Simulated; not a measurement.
MnNi:
```xyz
2
Lattice="2.8692 0.0000 0.0000 0.0000 2.8692 0.0000 0.0000 0.0000 2.8663" Properties=species:S:1:pos:R:3 pbc="T T T"
Mn     0.0000     0.0000     0.0000
Ni     1.4346     1.4346     1.4331
```
The run started spin-polarised and ended ferromagnetic.

Relaxed with PBEsol. Special points in fractions of this cell's reciprocal vectors: Γ (0.000, 0.000, 0.000); X (0.000, 0.500, 0.000); M (0.500, 0.500, 0.000); Z (0.000, 0.000, 0.500); R (0.000, 0.500, 0.500); A (0.500, 0.500, 0.500).

Problem. List the band energies nearest the Fermi level at these points for DFT-PBEsol with PAW potentials.

Solution. In eV from the Fermi level; about four levels below and three above (degenerate sets whole), none deeper than 8.9 eV; … stands for higher levels left out; points with the same levels are listed once.

```
k                            below                     above
---  -----------------------------  ------------------------
Γ ↑        -1.49 -0.43 -0.43 -0.42            8.67 8.67 8.70
X ↑  -2.17 -2.16 -1.92 -1.29 -0.94          0.18 15.42 15.46
M ↑        -0.35 -0.35 -0.22 -0.22               5.98 6.37 …
Z ↑  -2.17 -2.17 -1.92 -1.29 -0.93          0.20 15.44 15.44
R ↑        -0.34 -0.34 -0.22 -0.22               5.99 6.38 …
A ↑        -1.69 -1.69 -0.77 -0.77            7.30 7.30 7.30
Γ ↓  -3.58 -3.58 -1.55 -1.55 -1.55  0.98 0.99 2.42 2.42 2.42
X ↓        -1.75 -1.75 -1.17 -0.29            0.10 0.75 0.76
M ↓        -2.42 -2.42 -0.54 -0.02            0.08 0.08 1.30
Z ↓        -1.75 -1.75 -1.17 -0.28            0.11 0.75 0.75
R ↓        -2.42 -2.42 -0.54 -0.02            0.08 0.09 1.31
A ↓  -1.72 -1.72 -1.72 -0.51 -0.51            2.82 2.82 8.06
```

The cell is very nearly cubic, space group Pm-3m (CsCl type). The workflow started from a Materials Project entry (that database holds measured and hypothetical structures alike); the Crystallography Open Database files this formula in space group No. 221, but the cells were not matched. Its standing as an ambient phase is unchecked. The PBEsol relaxation kept the tetragonal symmetry of its start (P4/mmm); whether a distortion lowers the energy is not shown. Magnetic state: ferromagnetic, chosen from 5 collinear starts compared on coarse meshes (ties went to the first, and starts can fall back to one state), not a proven ground state. Point labels and valley counts follow the cell and symmetry of the run, lower than the named group.

Potentials: the later of the program's two PAW sets.
